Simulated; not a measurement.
**How much do the gradients of SrHgGeSe4 depend on the method?**

Cell: a refined structure from the COD whose atoms were relaxed with PBE, the cell held.

```cif
data_SrHgGeSe4
_symmetry_space_group_name_H-M 'Ama2'
_symmetry_Int_Tables_number 40
_cell_length_a 10.8375
_cell_length_b 10.7456
_cell_length_c 6.6377
_cell_angle_alpha 90.000
_cell_angle_beta 90.000
_cell_angle_gamma 90.000
loop_
_atom_site_label
_atom_site_type_symbol
_atom_site_symmetry_multiplicity
_atom_site_Wyckoff_symbol
_atom_site_fract_x
_atom_site_fract_y
_atom_site_fract_z
Sr Sr 4 a 0.0000 0.0000 0.2561
Ge Ge 4 b 0.2500 0.2186 0.7382
Hg Hg 4 b 0.2500 0.8364 0.6918
Se7 Se 8 c 0.0731 0.7295 0.4533
Se11 Se 4 b 0.2500 0.4144 0.5586
Se13 Se 4 b 0.2500 0.0662 0.4839
```

One atom of each set is listed; the run and its k-mesh use a cell of 14 atoms with edges of 10.84, 6.32, 6.32 Å.

First run. Level of theory: DFT, PBE, plane waves and PAW, scalar-relativistic, 420 eV cutoff, Γ-centred 3×5×5 k-points, Fermi–Dirac smearing 0.02 eV.

```json
{"site": "Sr", "V_zz (10²¹ V/m²)": "3.24", "η": "1.00"}
{"site": "Ge", "V_zz (10²¹ V/m²)": "2.50", "η": "0.99"}
{"site": "Hg", "V_zz (10²¹ V/m²)": "-17.51", "η": "0.44"}
{"site": "Se7", "V_zz (10²¹ V/m²)": "28.0", "η": "0.87"}
{"site": "Se11", "V_zz (10²¹ V/m²)": "-30.1", "η": "0.58"}
{"site": "Se13", "V_zz (10²¹ V/m²)": "32.6", "η": "0.49"}
```

Second run. The same atoms and settings, except that the functional is r2SCAN and the cutoff is 500 eV.

(1) Given the first result, estimate the second.

Answers

(1) 

```tsv
site	V_zz	η	change of V_zz
Sr	-3.18	0.96	–
Ge	2.65	0.98	+0.15
Hg	-20.7	0.45	-3.21
Se7	29.3	0.83	+1.32
Se11	-30.8	0.63	-0.70
Se13	33.7	0.45	+1.12
```

The largest change of V_zz along a kept axis is on Hg, from -17.51 to -20.7. In per cent, |V_zz| changes by +6 on Ge, +18 on Hg, +2 to +5 on Se (all sites that start above 0.5, bar those whose gradient vanishes or changes sign or whose main axis turns by over 40°). On Sr the largest principal value lies along another axis in the second run, so the two V_zz can't be compared directly.

Spin–orbit coupling is left out, which by the program's warning shifts gradients at and beside heavy atoms such as Hg by some per cent, and by up to a factor of two.
For the second run: The largest force is 0.4 eV/Å, so the atoms aren't at the calculated equilibrium and relaxing them would move these values.

Of two timed runs behind this (inputs of 14 atoms), the shorter needed 6.6 min of wall time and the longer 9.1 min, on one thread of Intel Xeon at 2.5 GHz (Skylake/Cascade Lake). Launch command: `dft run input.yaml --threads 1 --pin off --max-ram 3072MiB --backend cpu --events-out ev --progress --plain --runs-dir out`. The hosts were shared, and the program was a development build.
